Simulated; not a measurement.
**What DFT gives for LuCo₂Si₂**

```xyz
5
Lattice="0.0000 3.9449 0.0000 3.9449 0.0000 0.0000 1.9725 1.9725 -4.8864" Properties=species:S:1:pos:R:3 pbc="T T T"
Co    1.9725    3.9449   -2.4432
Co    3.9449    1.9725   -2.4432
Si    1.9725    1.9725   -1.1923
Si    3.9449    3.9449   -3.6941
Lu    0.0000    0.0000    0.0000
```

Single point with PBE, no spin polarisation. Cutoff 420 eV, PAW datasets, 7×7×7 Γ-centred k mesh, fermi-dirac filling (width 0.0119 eV).

At the Fermi level: It is a metal, with about 3 states/eV a cell as the mean within 0.25 eV of the Fermi level, mostly Co d (60 %), Lu d (17 %) and Si p (15 %).
Formation energy: -0.76 eV an atom against the elements' usual phases (free molecules for gases, crystals otherwise, with no correction for O₂ or N₂), so it is bound against them; other compounds may still compete. Relaxing would lower it.
Stress: The pressure is -9.8 GPa (compression positive), so with the atoms held at these fractions the cell would first shrink; the forces are large, so a full relaxation may end otherwise. The principal stresses -10.9, -10.9, -7.5 GPa differ, so its shape would change too.
Charges: Bader charges in e: Lu +1.65, Co -0.47, Si -0.35. In the mean Lu gives up most and Co takes most.
Forces: The largest is on Si3 (and as large on other atoms): 1.13 eV/Å, components (0.00, 0.00, -1.13). It makes 58° with the line to a nearest neighbour, Co1 at 2.34 Å.

Origin: a known structure type with other elements, at an estimated volume, so it need not be a known compound. Caveats: no spin polarisation, so a magnetic state may lie lower.

Time and hardware: the run behind this (5 atoms in its input) needed 57 s of wall time on one thread (processor not recorded). The program was a development build.
